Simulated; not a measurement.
# CdI2-type ThF2

Computed with an electronic-structure code (plane waves, PAW, 420 eV cutoff): PBE, scalar-relativistic, no spin polarisation, 12×12×6 k-mesh, Gaussian smearing of 0.05 eV. The datasets are the program's generated set soft_2.

```cif
data_structure
_symmetry_space_group_name_H-M 'P-3m1'
_symmetry_Int_Tables_number 164
_cell_length_a 3.3712
_cell_length_b 3.3712
_cell_length_c 6.1049
_cell_angle_alpha 90.000
_cell_angle_beta 90.000
_cell_angle_gamma 120.000
_cell_volume 60.09
loop_
_atom_site_label
_atom_site_type_symbol
_atom_site_symmetry_multiplicity
_atom_site_Wyckoff_symbol
_atom_site_fract_x
_atom_site_fract_y
_atom_site_fract_z
_atom_site_occupancy
Th1 Th 1 a 0.00000 0.00000 0.00000 1
F1 F 2 d 0.33333 0.66667 0.26011 1
```

This is a trial structure made by placing the elements on a prototype's sites, so it needn't be the stable form.

The cell above was scaled in volume, and shape and atoms were relaxed at each volume within its symmetry. Energies are counted from the cell above.

Cell and atoms are those of this level's equilibrium.

```tsv
V (Å³/atom)	ΔE (meV/atom)	P (GPa)
18.93	1.9	0.58
19.23	1.0	0.43
19.63	0.3	0.26
20.03	0.0	0.02
20.43	-0.1	-0.05
20.83	-0.1	-0.10
21.43	0.2	-0.15
22.03	0.5	-0.17
```

Can a bulk modulus be trusted from these points?

No. The energies are smooth (scatter 0.02 meV/atom), but the fit's B0′ of 20.8 is out of the usual range: the curve is too flat or too lopsided over this range, as for soft or weakly bound crystals, and a third-order form can't fix it.

The fit puts its minimum at 20.47 Å³/atom, 2.2 % over the cell above, so zero pressure fixes the volume only loosely here.

These numbers lack spin–orbit coupling. The run is a metal.

Wall time of the runs with 3 atoms in the input, where recorded: PBE fixed-volume relaxation (7 runs), 19 to 25 s each; PBE single point, 27 s. They ran on 2 threads (processor not recorded). Each time covers all that its run computed. The program was a development build.
